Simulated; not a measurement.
AlCo2Si2: balancing the decomposition

These are results of DFT PBE, scalar-relativistic, plane waves, PAW, not measurements. Settings: cutoff 420 eV, Γ-centred meshes spaced at most about 0.3 Å⁻¹, and about 0.25 Å⁻¹ or finer for metals (2π included), Gaussian smearing. Spin is collinear in cells that carry moments; the others ran without spin or lost their moments.

Energies over the elements count from the elements' standard structures at the same level, with no fitted energy shifts.

These are static total energies at zero pressure. The magnetic state reached may not be the lowest.

A trial structure of AlCo2Si2 (reached from: random cell; relaxed: space group P-6m2 (No. 187), a = 3.985 Å, c = 4.865 Å) has a formation energy of 0.052 eV/atom. It holds Si–Si chains (shortest 2.38 Å). At its composition the lowest mixture among the elements and 12 reference phases computed alike (known compounds that weren't computed, and may change it: Al11Co6Si6, Al13Co4) consists of these:

| phase | source | ΔE_f (eV/atom) |
| --- | --- | --- |
| Al5Co2 (P6_3/mmc) | Materials Project | -0.452 |
| CoSi2 (Fm-3m) | Materials Project | -0.468 |
| CoSi (P2_13) | Materials Project | -0.606 |

Q: Write the balanced decomposition and find its energy per atom, per formula unit and per mole of formula units.

A: Balancing Al, Co and Si gives 5 AlCo2Si2 → Al5Co2 + 2 CoSi2 + 6 CoSi. The left side holds 25 atoms, and the products take 7/25 (Al5Co2), 6/25 (CoSi2) and 12/25 (CoSi) of them. The mixture therefore lies at 7/25 × (-0.452) + 6/25 × (-0.468) + 12/25 × (-0.606) = -0.530 eV/atom. The reaction energy is -0.530 − (0.052) = -0.582 eV/atom. Times 5 atoms that is -2.910 eV per AlCo2Si2, and times 96.485 it is -281 kJ per mole of AlCo2Si2. Decomposition is downhill, so the trial structure is unstable against this mixture.
